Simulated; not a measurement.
Consider the following.

Na2S:
```cif
data_Na8S4
_chemical_formula_sum 'Na8 S4'
_space_group_name_H-M_alt 'Fm-3m'
_space_group_IT_number 225
_space_group_name_Hall '-F 4 2 3'
_cell_length_a 6.38364
_cell_length_b 6.38364
_cell_length_c 6.38364
_cell_angle_alpha 90.000
_cell_angle_beta 90.000
_cell_angle_gamma 90.000
loop_
_atom_site_label
_atom_site_type_symbol
_atom_site_symmetry_multiplicity
_atom_site_Wyckoff_symbol
_atom_site_fract_x
_atom_site_fract_y
_atom_site_fract_z
_atom_site_occupancy
Na1 Na 8 c 0.25000 0.25000 0.25000 1
S1 S 4 a 0.00000 0.00000 0.00000 1
```
(The calculation used a cell of 3 atoms; values per cell refer to that cell.)

This is the LDA-relaxed structure.

All from LDA (plane waves, PAW), unless another level is named. Predict the hole effective mass, band 1 of 3 at the edge.

2.6 along [100], 7.4 along [111] (mₑ).

Next, the formation energy from the elements (no fitted shifts)?

-1.12 eV/atom.

What about the band gap?

2.49 eV (direct).

Next, the valence-band maximum?

at Γ.

What about the weight of the conduction-edge state by species (Voronoi cells)?

Na 78 %, S 22 %.

Symmetry was held in the LDA relaxation. The references are the lowest solids computed at this level, not always the standard phases.

Potentials: the later of the program's two PAW sets.
